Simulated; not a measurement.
Problem. Free-standing sheets of SnH, capped honeycomb (chair)-type layer and MnGe2N4, MA2Z4 (octahedral core, outer Z over the far inner Z)-type layer are relaxed with PBE in a plane-wave PAW code. Aligned at the vacuum level, what band offsets and what type of junction result?

Solution. SnH: VBM -5.01, CBM -4.58 eV; MnGe2N4: VBM -6.23, CBM -5.53 eV. Valence offset 1.22 eV (SnH higher), conduction offset 0.95 eV (MnGe2N4 lower): type III (broken gap).

Mismatch of the primitive lattice constants: 4.717 against 3.044 Å, 55.0 %.

Natural alignment of Kohn–Sham levels: no interface dipole, strain or quasiparticle shift.

Spin orders computed, not proven ground states: MnGe2N4, MA2Z4 (octahedral core, outer Z over the far inner Z)-type layer ferromagnetic. All cells were relaxed under the symmetry of their starts (and spin orders); stability against distortions was not tested throughout. Spin–orbit coupling is left out wherever it is not named. Constructed layers (a layer type filled with these elements): SnH, capped honeycomb (chair)-type layer; MnGe2N4, MA2Z4 (octahedral core, outer Z over the far inner Z)-type layer.

Potentials: the later of the program's two PAW sets.
